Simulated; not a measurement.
MgS (rock salt)

```
CELL_PARAMETERS angstrom
      0.00000     2.59105     2.59105
      2.59105     0.00000     2.59105
      2.59105     2.59105     0.00000
ATOMIC_POSITIONS crystal
  Mg 0.00000 0.00000 0.00000
  S  0.50000 0.50000 0.50000
```

The volume is varied about the relaxed value V₀ at fixed cell shape. Symmetry pins the atoms to their sites.

The numbers are results of PBEsol (plane waves to 420 eV, PAW, scalar-relativistic), not measurements. k mesh 11×11×11 (Γ-centred), Fermi-Dirac smearing 0.05 eV. Energies are smeared free energies. Compression counts positive. MgS was relaxed with its symmetry unable to fall. The relaxation of MgS began in P3_121 and ended in this group. ΔE is measured from the relaxed starting cell.

```
V (Å³/atom)  ΔE (meV/atom)
-----------  -------------
15.656            withheld
16.091                27.1
16.525                11.5
16.960                 2.8
17.395                 0.0
17.830                 2.6
18.265                 9.8
18.700                21.1
19.135                36.1
```

Problem. Fit a third-order Birch-Murnaghan form (E₀, V₀, B₀, B₀′ free) to the given rows and predict ΔE at V = 15.656.

Solution. Least squares on the 8 given rows: ΔE = E₀ + (9V₀B₀/16)·y²·[2 + (B₀′ − 4)y], y = (V₀/V)^(2/3) − 1, with V₀ = 17.394 Å³/atom, B₀ = 77.94 GPa (160.2 GPa = 1 eV/Å³; the term in eV is multiplied by 1000), B₀′ = 4.08, E₀ = 0.02 meV/atom; root-mean-square residual 0.02 meV/atom. At 15.656 the fit gives 50.5 meV/atom; the calculation gives 50.6 meV/atom, so the extrapolation is off by -0.1 (-0.2 %). For the pressure the fit gives 10.2 GPa against the computed 10.2 GPa.

(Under strain, the slope of the energy per volume gives the stress and its curvature an elastic modulus.)
